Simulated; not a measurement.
LiTaO$_{3}$:
```cif
data_Li6O18Ta6
_chemical_formula_sum 'Li6 Ta6 O18'
_space_group_name_H-M_alt 'R3c :H'
_space_group_IT_number 161
_space_group_name_Hall 'R 3 -2"c'
_cell_length_a 5.13575
_cell_length_b 5.13575
_cell_length_c 13.79573
_cell_angle_alpha 90.000
_cell_angle_beta 90.000
_cell_angle_gamma 120.000
loop_
_atom_site_label
_atom_site_type_symbol
_atom_site_symmetry_multiplicity
_atom_site_Wyckoff_symbol
_atom_site_fract_x
_atom_site_fract_y
_atom_site_fract_z
_atom_site_occupancy
Li1 Li 6 a 0.00000 0.00000 0.21735 1
Ta1 Ta 6 a 0.00000 0.00000 0.00047 1
O1 O 18 b 0.01030 0.38050 0.26466 1
```
(The calculation used a cell of 10 atoms; values per cell refer to that cell.)

Relaxed with r²SCAN.

### Question
Which orbitals make up the states near the band edges at the r²SCAN level (PAW)?

### Answer
Top 1 eV of the valence band: O 2p 95 %. Bottom 1 eV of the conduction band: Ta 5d 81 %, O 2p 16 %. Projections are on Löwdin-orthogonalised atomic valence shells; empty p or d shells of many metals are not among them.

### Question
Tabulate the density of states.

### Answer
States/eV per cell of 10 atoms, in 0.25 eV bins, energy from the valence-band maximum.

```
E (eV)  total   O 2p  Ta 5d  O 2s
------  -----  -----  -----  ----
-5.21    0.00   0.00   0.00  0.00
-4.96    3.68   2.45   0.91  0.01
-4.71    7.92   5.29   2.12  0.04
-4.46    5.91   4.04   1.48  0.05
-4.21    7.08   4.91   1.76  0.07
-3.96    5.69   4.01   1.37  0.07
-3.71    5.36   3.86   1.19  0.07
-3.46    6.51   4.79   1.33  0.11
-3.21    6.11   4.62   1.15  0.10
-2.96    6.23   4.81   1.10  0.10
-2.71    6.27   4.94   1.02  0.10
-2.46    6.52   5.26   0.95  0.08
-2.21    5.48   4.52   0.70  0.07
-1.96    5.21   4.37   0.60  0.07
-1.71    4.50   3.84   0.43  0.06
-1.46    7.83   6.93   0.54  0.09
-1.21    7.14   6.46   0.40  0.06
-0.96    8.68   8.00   0.39  0.05
-0.71   11.64  10.87   0.46  0.05
-0.46   13.41  12.79   0.33  0.04
-0.21   11.66  11.30   0.16  0.02
0.04     1.17   1.14   0.01  0.00
0.29     0.00   0.00   0.00  0.00
0.54     0.00   0.00   0.00  0.00
0.79     0.00   0.00   0.00  0.00
1.04     0.00   0.00   0.00  0.00
1.29     0.00   0.00   0.00  0.00
1.54     0.00   0.00   0.00  0.00
1.79     0.00   0.00   0.00  0.00
2.04     0.00   0.00   0.00  0.00
2.29     0.00   0.00   0.00  0.00
2.54     0.00   0.00   0.00  0.00
2.79     0.00   0.00   0.00  0.00
3.04     0.00   0.00   0.00  0.00
3.29     0.00   0.00   0.00  0.00
3.54     0.00   0.00   0.00  0.00
3.79     0.00   0.00   0.00  0.00
4.04     0.00   0.00   0.00  0.00
4.29     0.11   0.01   0.10  0.00
4.54     3.38   0.34   2.95  0.02
4.79     4.27   0.61   3.51  0.04
5.04     7.31   1.31   5.65  0.06
5.29     2.53   0.49   1.94  0.02
5.54     3.00   0.64   2.23  0.02
5.79     7.65   1.75   5.52  0.07
6.04     3.92   0.91   2.73  0.05
6.29     6.80   1.68   4.65  0.07
6.54     6.04   1.59   4.00  0.05
6.79     2.99   0.81   1.90  0.04
7.04     0.00   0.00   0.00  0.00
7.29     0.00   0.00   0.00  0.00
7.54     0.00   0.00   0.00  0.00
7.79     0.01   0.00   0.00  0.00
8.04     0.16   0.00   0.00  0.05
8.29     0.32   0.01   0.01  0.10
8.54     0.52   0.03   0.04  0.14
8.79     0.82   0.06   0.13  0.20
9.04     1.52   0.13   0.43  0.32
```

Symmetry was held in the r²SCAN relaxation; of distortions, only those at the zone centre were tested. No spin polarisation was allowed. Spin–orbit coupling is left out wherever it is not named.

Potentials: the earlier of the program's two PAW sets.
